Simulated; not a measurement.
KMgH3 (cubic perovskite), relaxed with HSE06 (plane waves, PAW): a = 4.000 Å, b = 4.000 Å, c = 4.000 Å, α = 90.00°, β = 90.00°, γ = 90.00°.

| Item | Value |
|---|---|
| gap (eV) | 3.54 |
| B₀ by P(V) fit (GPa) | 36.8 |

Problem. The same phase is relaxed and computed with LDA in the same code. What are the cell and these values now?

Solution. a = b = c = 3.9126 Å, α = β = γ = 90.00°.

- gap (eV) = 2.34
- B₀ by P(V) fit (GPa) = 40.6

Standing as an ambient phase not checked: KMgH3, cubic perovskite. All cells were relaxed under the symmetry of their starts (and spin orders); stability against distortions was not tested throughout.

Potentials: the later of the program's two PAW sets.

The program is a plane-wave DFT code.
